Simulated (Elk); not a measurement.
# Energy loss in BeTe (F-43m) at finite momentum

```xyz
2
Lattice="0.0000 2.7700 2.7700 2.7700 0.0000 2.7700 2.7700 2.7700 0.0000" Properties=species:S:1:pos:R:3 pbc="T T T"
Be    0.0000    0.0000    0.0000
Te    4.1550    4.1550    4.1550
```

Unless marked otherwise, the numbers come from LDA, all-electron APW+lo in Elk 11.2.3 with local patches, scalar-relativistic. k mesh 8×8×8, line width of 0.109 eV, RKmax 7.5. Cell and positions are as listed in the database, not relaxed.

Random-phase approximation with local fields up to 2.5 bohr⁻¹ and an energy cutoff (emaxrf) of 41 eV, q along [111], window to 30 eV, curves smoothed by a further Gaussian of 0.3 eV.

**Question.** Where does the highest loss peak inside the window lie at each momentum transfer?

**Answer.** 

```tsv
q (Å⁻¹)	peak (eV)	height
0.246	17.97	3.26
0.491	18.19	3.07
0.737	18.15	2.42
```

The highest peak can change from one feature to another as q grows.

**Question.** Tabulate −Im 1/ε(q, E).

**Answer.** 

```csv
E (eV),q = 0.25,q = 0.49,q = 0.74
0.8,0.001,0.001,0.001
1.4,0.001,0.001,0.001
2.0,0.002,0.002,0.001
2.6,0.003,0.003,0.002
3.2,0.007,0.007,0.006
3.8,0.014,0.012,0.009
4.4,0.023,0.020,0.016
5.0,0.033,0.032,0.029
5.6,0.043,0.037,0.035
6.2,0.060,0.047,0.041
6.8,0.090,0.070,0.052
7.4,0.155,0.105,0.069
8.0,0.201,0.105,0.095
8.6,0.173,0.131,0.120
9.2,0.162,0.190,0.163
9.8,0.225,0.279,0.211
10.4,0.357,0.366,0.253
11.0,0.455,0.355,0.332
11.6,0.472,0.419,0.436
12.2,0.517,0.458,0.450
12.8,0.680,0.529,0.403
13.4,0.855,0.658,0.434
14.0,1.008,0.797,0.519
14.6,1.236,0.920,0.651
15.2,1.491,1.165,0.737
15.8,1.946,1.577,1.014
16.4,2.587,1.892,1.424
17.0,2.995,2.488,1.753
17.6,3.151,2.947,2.193
18.2,3.204,3.071,2.416
18.8,2.267,2.395,2.217
19.4,1.500,1.830,1.813
20.0,1.130,1.416,1.729
20.6,0.887,1.116,1.654
21.2,0.739,0.980,1.403
21.8,0.687,0.852,1.128
22.4,0.615,0.735,0.870
23.0,0.480,0.527,0.706
23.6,0.377,0.422,0.555
24.2,0.307,0.375,0.554
24.8,0.281,0.325,0.515
25.4,0.233,0.284,0.414
26.0,0.193,0.225,0.342
26.6,0.162,0.213,0.302
27.2,0.148,0.208,0.288
27.8,0.151,0.195,0.264
28.4,0.138,0.180,0.226
29.0,0.105,0.146,0.202
29.6,0.087,0.116,0.168
```

Known limits: semilocal gaps are low, and what follows the gap (onsets, screening, light masses) shifts with it; the listed cell is idealised, measured hot or off later refinements; this read-out of Elk was held against a second program or published values on a few crystals only; spectra summed at the mesh points alone; local fields cut at few waves; the k mesh is coarse, so small wiggles aren't features, and a higher peak can lie above the window.

Run times: 3 timed runs behind this (inputs of 2 atoms) took 7 to 7.2 min of wall time each, on one thread of Arm Neoverse V1. Launch command: `OMP_NUM_THREADS=1 elk`. The hosts were shared with other jobs.
